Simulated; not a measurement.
Molecular dynamics on a 2×2×1 supercell (12 atoms) of SnCl₂ (CdI2 type), relaxed with r2SCAN+rVV10. Forces come from PBEsol: constant energy and volume (NVE), velocities drawn at 1300 K, steps of 3 fs. Classical nuclei, no spin polarisation; a few dozen steps show the first response, not equilibrium. The structure comes from a prototype and may be hypothetical.

```yaml
crystal:
  lattice:
    - [8.4605486792, -1.0e-10, 0.0]
    - [-4.2302743396, 7.3270500862, 0.0]
    - [0.0, 0.0, 5.7342731397]
  atoms:
    - { symbol: Sn, position: [0.0, 0.0, 0.0] }
    - { symbol: Cl, position: [0.1666666667, 0.3333333333, 0.259552027] }
    - { symbol: Cl, position: [0.3333333333, 0.1666666667, 0.740447973] }
    - { symbol: Sn, position: [0.0, 0.5, 0.0] }
    - { symbol: Cl, position: [0.1666666667, 0.8333333333, 0.259552027] }
    - { symbol: Cl, position: [0.3333333333, 0.6666666667, 0.740447973] }
    - { symbol: Sn, position: [0.5, 0.0, 0.0] }
    - { symbol: Cl, position: [0.6666666667, 0.3333333333, 0.259552027] }
    - { symbol: Cl, position: [0.8333333333, 0.1666666667, 0.740447973] }
    - { symbol: Sn, position: [0.5, 0.5, 0.0] }
    - { symbol: Cl, position: [0.6666666667, 0.8333333333, 0.259552027] }
    - { symbol: Cl, position: [0.8333333333, 0.6666666667, 0.740447973] }
kpoints:
  mp_grid: { grid: [3, 3, 2] }
hamiltonian:
  xc: pbesol
scf:
  occupations: { method: fermi_dirac, width: 0.112 }
md:
  ensemble: nve
  temperature: 1300
  timestep: 3.0
  n_steps: 20
  initial_velocities: maxwell_boltzmann
  seed: 6866
```

Command: `dft run input.yaml --threads 4 --pin off --max-ram 3686MiB --backend cpu --events-out ev --progress --plain --runs-dir out`.

Task: What wall time did it need on 4 threads of Arm Neoverse V1 (shared host), load about 0.9 per core, and what peak of host memory did it reach?

Result: About 100 s, with a peak of 0.98 GiB.

```tsv
step	t (fs)	T (K)	free energy F from step 0 (meV/atom)	kinetic energy (meV/atom)	largest force (eV/Å)
0	0	1300	0.0	154.0	0.12
1	3	1295	0.6	153.5	0.18
2	6	1287	1.6	152.4	0.23
3	9	1274	3.1	150.9	0.28
4	12	1258	5.0	149.0	0.34
5	15	1238	7.3	146.7	0.42
6	18	1215	10.0	144.0	0.50
7	21	1189	13.1	140.9	0.57
8	24	1160	16.6	137.4	0.63
9	27	1128	20.4	133.6	0.70
10	30	1092	24.6	129.4	0.75
11	33	1054	29.1	124.9	0.83
12	36	1014	33.9	120.2	0.93
13	39	972	38.8	115.2	1.02
14	42	930	43.9	110.2	1.12
15	45	888	48.8	105.2	1.20
16	48	848	53.6	100.5	1.27
17	51	811	58.0	96.1	1.32
18	54	779	61.8	92.3	1.37
19	57	753	64.9	89.2	1.39
20	60	734	67.2	86.9	1.38
```

The temperature goes from 1300 K to 734 K in 60 fs. The atoms start on their lattice sites with kinetic energy alone, so much of it first passes into potential energy. The conserved energy stays within 0.07 meV an atom. By the last step the atoms have moved 0.38 Å in the root mean square, the drift of the whole cell taken out, 0.62 Å at most.

Positions (Å) and forces (eV/Å) at step 20:
```
Sn  -0.043  -0.272   0.101     0.860   0.942  -0.292
Cl   0.127   2.634   1.619     0.332  -0.445   0.136
Cl   2.293   1.563   4.397    -0.382  -0.608  -1.177
Sn  -1.917   3.615   0.167    -0.910  -0.046   0.103
Cl  -2.109   6.312   1.582    -0.019  -0.070  -0.389
Cl  -0.356   4.631   4.162     0.268  -0.078  -0.009
Sn   4.246   0.147  -0.419     0.414   0.152   0.674
Cl   4.000   2.108   1.354     0.000   0.066  -0.090
Cl   6.277   1.443   4.049    -0.201   0.275   0.578
Sn   1.871   3.547   0.013     0.642   1.032   0.609
Cl   2.442   6.659   1.705    -0.816  -0.592   0.266
Cl   4.489   4.932   4.533    -0.189  -0.628  -0.410
```
